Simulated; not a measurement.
**Question.** Each is relaxed and computed with DFT-LDA with PAW potentials. Which is the only metal?
(A) Si3N4, Fd-3m (Si on 16c, Si on 8b, N on 32e)
(B) TaSi2, P6_422 (Ta on 3c, Si on 6i)
(C) LiTaO3, R3c (Li on 6a, Ta on 6a, O on 18b)
(D) BN, P6_422 (B on 3d, N on 3c)

**Answer.** B, TaSi2, P6_422 (Ta on 3c, Si on 6i). TaSi2: metal; Si3N4: gap 3.36 eV (indirect); BN: gap 3.65 eV (indirect); LiTaO3: gap 3.82 eV (indirect). Typed or built starts, not in the databases checked: BN, P6_422 (B on 3d, N on 3c). Not the usual ambient phase: Si3N4, Fd-3m (the high-pressure spinel form); BN, P6_422 (B on 3d, N on 3c). Standing as an ambient phase not checked: TaSi2, P6_422 (Ta on 3c, Si on 6i). All cells were relaxed under the symmetry of their starts (and spin orders); stability against distortions was not tested throughout. Rows with no word on spin ran without spin polarisation. Spin–orbit coupling is left out wherever it is not named.

Potentials: the later of the program's two PAW sets.
